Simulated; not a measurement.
Input file for the program:

Input:
```yaml
crystal:
  lattice:
    - [-1.745, 1.745, 1.745]
    - [1.745, -1.745, 1.745]
    - [1.745, 1.745, -1.745]
  atoms:
    - { symbol: Li, position: [0.0, 0.0, 0.0] }
kpoints:
  mp_grid: { grid: [13, 13, 13] }
basis: { xc_grid: 2 }
hamiltonian:
  xc: pbe
  dispersion: d3bj
  pseudopotentials: { kind: paw }
scf:
  occupations: { method: gaussian, width: 0.1 }
relax:
  f_tol: 0.02
  max_steps: 150
  cell: {}
output: { eigenvalues: true }
```

Output (shortened):

```
Pseudopotential: Li, paw, valence charge 3
Functional definition: PBE
Crystal: 1 atoms, lattice volume = 21.254 Å³
Basis set: ecut = 420 eV, 429 PW (Γ), exchange–correlation on 48×48×48 points (8 copies of the dense FFT grid, shifted against one another)
Bands: 6, of which v1, the nominal top of the filled ones, is band 2 counted from 1 (1 counted from 0)
Symmetry: 48 space group operations
Space group: Im-3m (ITA 229), of the structure as read, at distance tolerance 2.8e-5 Å
k-points: 84 of 2197
SCF iter   1: F=—  HF=-204.848017 eV  |F-HF|=—  |Δ(HF+E_count)|=         —  Δρ=1.64e-4  dr2=4.55e-6  ethr=1.77e-3  ⟨swp⟩=4.1  Hψ=3935  notcnv=0
preconditioner: auto → none
SCF iter   2: F=—  HF=-204.848017 eV  |F-HF|=—  |Δ(HF+E_count)|=   1.35e-7  Δρ=8.55e-5  dr2=1.23e-6  ethr=1.52e-7  ⟨swp⟩=2.4  Hψ=1306  notcnv=0
iter 3 did not close the SCF: its close was put off for the readings that it lacked (scf_convergence_deferred on its scf_iter line)
SCF iter   3: F=-204.848018 eV  HF=-204.848018 eV  |F-HF|=3.93e-9  |Δ(HF+E_count)|=   1.24e-6  Δρ=5.13e-6  dr2=3.44e-9  ethr=4.11e-8  ⟨swp⟩=2.0  Hψ=562  notcnv=0
iter 4 did not close the SCF: its close was put off for the readings that it lacked (scf_convergence_deferred on its scf_iter line)
SCF iter   4: F=-204.848018 eV  HF=-204.848018 eV  |F-HF|=1.79e-10  |Δ(HF+E_count)|=   3.80e-9  Δρ=8.70e-7  dr2=1.06e-10  ethr=1.15e-10  ⟨swp⟩=2.0  Hψ=603  notcnv=0
iter 5 did not close the SCF: its close was put off for the readings that it lacked (scf_convergence_deferred on its scf_iter line)
SCF iter   5: F=-204.848018 eV  HF=-204.848018 eV  |F-HF|=4.95e-12  |Δ(HF+E_count)|=  1.92e-10  Δρ=1.41e-7  dr2=2.05e-12  ethr=3.52e-12  ⟨swp⟩=2.5  Hψ=608  notcnv=0
SCF iter   6: F=-204.848018 eV  HF=-204.848018 eV  |F-HF|=2.84e-14  |Δ(HF+E_count)|=  5.31e-12  Δρ=2.53e-8  dr2=7.66e-14  ethr=1.00e-12  ⟨swp⟩=1.7  Hψ=1533  notcnv=0
SCF 1 converged in 6 iterations: F = -204.848018 eV  dr2 = 7.66e-14
relax step   1: F+E_penalty+E_count = -204.84801836 eV  Δ(F+E_penalty+E_count) = +0.000e0 eV  max|allowed force component| = 0.000e0 eV/Å  Δτ_max = 0.0000 Å  P = -1.832 GPa  Ω = 21.254 Å³  (6 SCF iters, dr2 threshold 1.00e-7 eV, accepted)
Crystal: 1 atoms, lattice volume = 19.965 Å³
Basis set: ecut = 420 eV, 381 PW (Γ), exchange–correlation on 48×48×48 points (8 copies of the dense FFT grid, shifted against one another)
iter 1 solved again at ethr=8.54e-7 eV; its pass at ethr=3.10e-3 eV (dr2=2.56e-5 eV) is discarded
SCF iter   1: F=—  HF=-204.860361 eV  |F-HF|=—  |Δ(HF+E_count)|=         —  Δρ=3.34e-4  dr2=2.58e-5  ethr=8.54e-7  ⟨swp⟩=1.6  Hψ=5469  notcnv=0
preconditioner: auto → none
SCF iter   2: F=—  HF=-204.860308 eV  |F-HF|=—  |Δ(HF+E_count)|=   5.28e-5  Δρ=1.70e-4  dr2=6.53e-6  ethr=8.54e-7  ⟨swp⟩=1.3  Hψ=529  notcnv=0
SCF iter   3: F=-204.860292 eV  HF=-204.860292 eV  |F-HF|=4.32e-10  |Δ(HF+E_count)|=   1.55e-5  Δρ=7.10e-6  dr2=3.22e-9  ethr=3.33e-9  ⟨swp⟩=2.0  Hψ=1513  notcnv=0
SCF 2 converged in 3 iterations: F = -204.860292 eV  dr2 = 3.22e-9
relax step   2: F+E_penalty+E_count = -204.86029219 eV  Δ(F+E_penalty+E_count) = -1.227e-2 eV  max|allowed force component| = 0.000e0 eV/Å  Δτ_max = 0.0000 Å  P = -1.184 GPa  Ω = 19.965 Å³  energy of the carried Pulay correction = +8.577e-6 eV  (3 SCF iters, …
Crystal: 1 atoms, lattice volume = 17.975 Å³
Basis set: ecut = 420 eV, 369 PW (Γ), exchange–correlation on 48×48×48 points (8 copies of the dense FFT grid, shifted against one another)
iter 1 solved again at ethr=3.32e-6 eV; its pass at ethr=3.10e-3 eV (dr2=9.97e-5 eV) is discarded
SCF iter   1: F=—  HF=-204.866842 eV  |F-HF|=—  |Δ(HF+E_count)|=         —  Δρ=7.04e-4  dr2=9.95e-5  ethr=3.32e-6  ⟨swp⟩=1.2  Hψ=5467  notcnv=0
preconditioner: auto → none
SCF iter   2: F=—  HF=-204.866666 eV  |F-HF|=—  |Δ(HF+E_count)|=   1.76e-4  Δρ=3.59e-4  dr2=2.52e-5  ethr=3.32e-6  ⟨swp⟩=1.1  Hψ=513  notcnv=0
SCF iter   3: F=-204.866618 eV  HF=-204.866618 eV  |F-HF|=6.65e-10  |Δ(HF+E_count)|=   4.82e-5  Δρ=1.58e-5  dr2=1.39e-8  ethr=3.33e-9  ⟨swp⟩=2.6  Hψ=2286  notcnv=0
SCF 3 converged in 3 iterations: F = -204.866618 eV  dr2 = 1.39e-8
relax step   3: F+E_penalty+E_count = -204.86661761 eV  Δ(F+E_penalty+E_count) = -6.325e-3 eV  max|allowed force component| = 0.000e0 eV/Å  Δτ_max = 0.0000 Å  P = +0.282 GPa  Ω = 17.975 Å³  energy of the carried Pulay correction = +2.292e-5 eV  (3 SCF iters, …
Crystal: 1 atoms, lattice volume = 18.326 Å³
iter 1 solved again at ethr=1.46e-7 eV; its pass at ethr=3.10e-3 eV (dr2=4.37e-6 eV) is discarded
SCF iter   1: F=—  HF=-204.866895 eV  |F-HF|=—  |Δ(HF+E_count)|=         —  Δρ=1.43e-4  dr2=4.37e-6  ethr=1.46e-7  ⟨swp⟩=2.1  Hψ=5214  notcnv=0
preconditioner: auto → none
SCF iter   2: F=—  HF=-204.866888 eV  |F-HF|=—  |Δ(HF+E_count)|=   6.85e-6  Δρ=7.22e-5  dr2=1.10e-6  ethr=1.46e-7  ⟨swp⟩=1.1  Hψ=510  notcnv=0
SCF iter   3: F=-204.866886 eV  HF=-204.866886 eV  |F-HF|=4.62e-11  |Δ(HF+E_count)|=   2.13e-6  Δρ=2.62e-6  dr2=3.93e-10  ethr=3.33e-9  ⟨swp⟩=1.8  Hψ=1481  notcnv=0
SCF 4 converged in 3 iterations: F = -204.866886 eV  dr2 = 3.93e-10
relax step   4: F+E_penalty+E_count = -204.86688617 eV  Δ(F+E_penalty+E_count) = -2.686e-4 eV  max|allowed force component| = 0.000e0 eV/Å  Δτ_max = 0.0000 Å  P = -0.029 GPa  Ω = 18.326 Å³  energy of the carried Pulay correction = +2.029e-5 eV  (3 SCF iters, …
Crystal: 1 atoms, lattice volume = 18.326 Å³
Basis set: ecut = 420 eV, 369 PW (Γ), exchange–correlation on 40×40×40 points (8 copies of the dense FFT grid, shifted against one another)
iter 1 solved again at ethr=6.08e-10 eV; its pass at ethr=3.10e-3 eV (dr2=1.82e-8 eV) is discarded
SCF iter   1: F=—  HF=-204.866844 eV  |F-HF|=—  |Δ(HF+E_count)|=         —  Δρ=1.62e-5  dr2=7.75e-9  ethr=6.08e-10  ⟨swp⟩=3.1  Hψ=5513  notcnv=0
preconditioner: auto → none
SCF iter   2: F=—  HF=-204.866845 eV  |F-HF|=—  |Δ(HF+E_count)|=   1.13e-6  Δρ=8.49e-6  dr2=2.34e-9  ethr=2.58e-10  ⟨swp⟩=2.0  Hψ=632  notcnv=0
SCF iter   3: F=—  HF=-204.866845 eV  |F-HF|=—  |Δ(HF+E_count)|=   1.45e-8  Δρ=5.55e-7  dr2=1.20e-11  ethr=7.80e-11  ⟨swp⟩=2.5  Hψ=630  notcnv=0
SCF iter   4: F=-204.866845 eV  HF=-204.866845 eV  |F-HF|=7.96e-13  |Δ(HF+E_count)|=  6.80e-11  Δρ=5.68e-8  dr2=3.70e-13  ethr=1.00e-12  ⟨swp⟩=4.0  Hψ=1139  notcnv=0
SCF 5 converged in 4 iterations: F = -204.866845 eV  dr2 = 3.70e-13
relax step   5: F+E_penalty+E_count = -204.86684466 eV  Δ(F+E_penalty+E_count) = +4.150e-5 eV  max|allowed force component| = 0.000e0 eV/Å  Δτ_max = 0.0000 Å  P = -0.027 GPa  Ω = 18.326 Å³  stress off target by 2.69e-2 GPa  SCF on the basis re-selected at …
basis re-selected at this cell: Δ(F+E_penalty+E_count) = +4.150e-5 eV, ΔP = +0.002 GPa vs the last step
SCF converged after 4 iterations
Stability not checked: this state was not tested for a lower state beside it, because too few of the mixer's solves of this state at the end of the SCF gave a …
Free energy (F): -204.866845 eV
Harris-Foulkes:  -204.866845 eV  (|F-HF|=7.96e-13)
Internal energy: -204.864836 eV  (E = F + TS)
E sigma→0 (E₀):  -204.865841 eV
Entropy (-TS):   -0.002008 eV (-2.008 meV/atom)
Fermi energy:    1.416621 eV
--- Per-component energies (eV) ---
  E_band       = -89.999346
  E_kinetic    = 21.566207
  E_local      = -129.039415  (includes V_loc(G=0)·N_el)
  E_nonlocal   = -33.196372
  E_hartree    = 38.239328
  E_xc         = -10.231091
  E_vxc        = -13.176257  (∫ρ·V_xc dr)
  E_paw        = -21.025014  (= ΣΔE_a)
  E_vpaw       = -12.632185  (= ΣTr[D̂ρ^β])
  E_aug_tail   = 0.000023  (compensation charges beyond the density's cutoff)
  E_ewald      = -70.991490
  E_disp       = -0.187011  (pairwise vdW)
  E_smearing   = -0.002008  (= −TS)
  E_closure    =  0.000000  (closes the sum)
  Σ components = -204.866845   (vs F -204.866845, Δ=0.00e0)
  [band-id]    e_kinetic+e_local+e_nonlocal+2·e_hartree+e_vxc+e_vpaw+e_augmentation_tail = -89.999344   (vs E_band -89.999346, Δ=2.34e-6)
--- Forces (eV/Å), atoms counted from 1 ---
  atom   1  Li     0.00000000     0.00000000     0.00000000
  max |Σ_I F_I| component: 0.0 eV/Å
--- Stress (GPa, compression-positive) ---
       -0.026927       0.000000       0.000000
        0.000000      -0.026927       0.000000
        0.000000       0.000000      -0.026927
  P = ⅓ Tr σ = -0.0269 GPa (-0.269 kbar)
--- Band table (eV; the first three rows and the last of 84) ---
  k-point 0: bands = ["-44.9877", "-2.3423", "17.0607", "17.0607", "17.0607", "22.0307"]
  k-point 1: bands = ["-44.9860", "-2.2262", "16.2275", "16.4654", "16.8429", "20.4508"]
  k-point 2: bands = ["-44.9815", "-1.8775", "13.9745", "15.3373", "16.2536", "19.1081"]
  k-point 83: bands = ["-44.9405", "6.4166", "7.3357", "7.3357", "9.6772", "10.5552"]
--- Relaxed structure (4 steps of the walk, 4 accepted, 1 SCFs on fresh bases) ---
  F+E_penalty+E_count = -204.86684466 eV   max|allowed force component| = 0.000e0 eV/Å   (the final SCF, on the basis selected at the relaxed cell)
  cell:  # Å, volume = 18.3263 Å³
    - [-1.6608787986773101, 1.6608787986773101, 1.6608787986773101]
    - [1.6608787986773101, -1.6608787986773101, 1.6608787986773101]
    - [1.6608787986773101, 1.6608787986773101, -1.6608787986773101]
  atoms:
    - { symbol: Li, position: [0.0, 0.0, 0.0] }
```

Cost: very roughly 4 core-seconds on shared cores.

The PBE+D3(BJ) relaxation kept the symmetry of its start. The pairwise dispersion correction was not fitted to metals.

Potentials: the later of the program's two PAW sets.

The program is a plane-wave DFT code.
